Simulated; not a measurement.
A free-standing sheet of 5 atoms a cell, a = 3.655 Å, b = 3.655 Å, 4.96 Å between its outer atoms.

All numbers below come from an electronic-structure code, DFT PBE+D3(BJ), scalar-relativistic, plane waves, PAW. Cutoff 420 eV; k points 9×9×1 on the computed 5-atom cell (Γ-centred); Gaussian smearing, width 0.02 eV; no spin polarisation. The sheet is isolated along c (Coulomb cut-off).

Path Γ–M–K–Γ, 16 steps a segment, one row in 4; levels in eV from the Fermi level, bands counted among those of the PAW valence electrons:

```tsv
k (1/Å)	point	band 17	band 18	band 19	band 20	band 21	band 22
0.000	Γ	-1.90	-0.72	-0.72	1.60	2.40	2.40
0.248		-1.87	-0.96	-0.93	1.50	2.16	2.63
0.496		-1.93	-1.41	-1.34	1.17	1.53	2.88
0.744		-2.01	-1.64	-1.56	0.76	1.45	2.86
0.992	M	-2.04	-1.63	-1.60	0.72	1.43	2.97
1.136		-1.95	-1.76	-1.54	0.77	1.42	2.69
1.279		-1.89	-1.88	-1.49	0.91	1.41	2.33
1.422		-1.93	-1.88	-1.46	1.17	1.38	1.95
1.565	K	-1.92	-1.92	-1.45	1.37	1.53	1.53
1.852		-1.89	-1.87	-1.41	0.90	1.41	2.33
2.138		-1.89	-1.61	-1.28	1.04	1.47	2.58
2.425		-1.87	-1.05	-0.97	1.48	2.04	2.64
2.711	Γ	-1.90	-0.72	-0.72	1.60	2.40	2.40
```

```json
{
  "Band gap on the sampled k points": "1.43 eV",
  "Least direct gap": "2.20 eV",
  "Ionisation potential from the Kohn-Sham band edge": "6.26 eV",
  "Electron affinity from the Kohn-Sham band edge": "4.82 eV"
}
```

Question: It is made of C and S and Sc. What are its formula and structure?

Answer: Sc2CS2.

```
CELL_PARAMETERS angstrom
3.65535 0.00000 0.00000
-1.82767 3.16562 0.00000
0.00000 0.00000 36.32043
ATOMIC_POSITIONS crystal
Sc 0.33333 0.66667 0.50135
Sc 0.66667 0.33333 0.43476
C 0.00000 0.00000 0.46806
S 0.00000 0.00000 0.53638
S 0.00000 0.00000 0.39973
```

Other structures weren't ruled out.

Cost: the PBE+D3(BJ) single point behind this (5 atoms in its input) needed 50 s (wall time) on one thread (processor not recorded). The program was a development build.
